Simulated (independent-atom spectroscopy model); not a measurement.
**Photoelectron survey of Li₅In₄**

Material: Li₅In₄, density 4.755 g/cm³ (from a DFT-relaxed cell). Simulated without chemical shifts from Dirac-Slater cross sections, dipole angular factors and TPP-2M paths; analyser transmission is flat. The TPP-2M gap parameter is set to 0, which shortens the paths if the solid is an insulator. At this photon energy non-dipole terms are ignored and TPP-2M is extrapolated. Listed are full shells bound by more than 14 eV, with kinetic energy above 150 eV and area above 1 % of the strongest (a doublet is listed only if both partners pass the cuts on binding and kinetic energy, and then whole if its stronger partner passes 1 %); Auger lines and the 2s levels of N, O and F are left out, and shallow levels are bands in real solids.

Input settings:

```yaml
task: "xps"
elements: ["Li", "In"]
counts: [5, 4]
density: 4.755   # g/cm^3
photon_energy: 9251.7   # eV
source_analyser_angle: 60   # deg
valence_electrons: 17
tpp_gap_parameter: 0.0   # eV
```

Conditions: photon energy 9251.7 eV, 60° between source and analyser.

```
binding energy (eV)  assignment  relative intensity
               73.5       In 4p                 6.6
              122.9       In 4s                 4.3
              443.9    In 3d5/2                 4.8
              451.4    In 3d3/2                 3.5
              665.3    In 3p3/2                22.8
              703.2    In 3p1/2                13.1
              827.2       In 3s                19.8
             3730.0    In 2p3/2               100.0
             3938.0    In 2p1/2                56.4
             4238.0       In 2s                64.6
```

No peak is listed for Li: its lines are not excited, lie outside the range or fall under the cut.
